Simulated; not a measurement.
TaTe (Cmcm), relaxed with PBEsol (plane waves, PAW): a = 3.5593 Å, b = 10.0668 Å, c = 4.6899 Å, α = 90.00°, β = 90.00°, γ = 90.00°.

```
Quantity              Value
--------------------  -----
ΔH_f (eV/atom)         0.04
B₀ by P(V) fit (GPa)    119
```

Problem. The same phase is relaxed and computed with r²SCAN in the same code. What are the cell and these values now?

Solution. a = 3.6301 Å, b = 10.1230 Å, c = 4.7343 Å, α = β = γ = 90.00°.

ΔH_f (eV/atom): 0.07
B₀ by P(V) fit (GPa): 111

Typed or built starts, not in the databases checked: TaTe, Cmcm (Te on 4c, Ta on 4c). All cells were relaxed under the symmetry of their starts (and spin orders); stability against distortions was not tested throughout. Named crystals with no word on spin ran without spin polarisation. Spin–orbit coupling is left out wherever it is not named.

Potentials: the earlier of the program's two PAW sets. The files were generated under PBE; for other functionals the program regenerates the frozen cores, and for LDA and PBEsol the local potential too.

The program is a plane-wave DFT code.

Formation energies count from the lowest solids of the elements computed at the same level, not from gases.
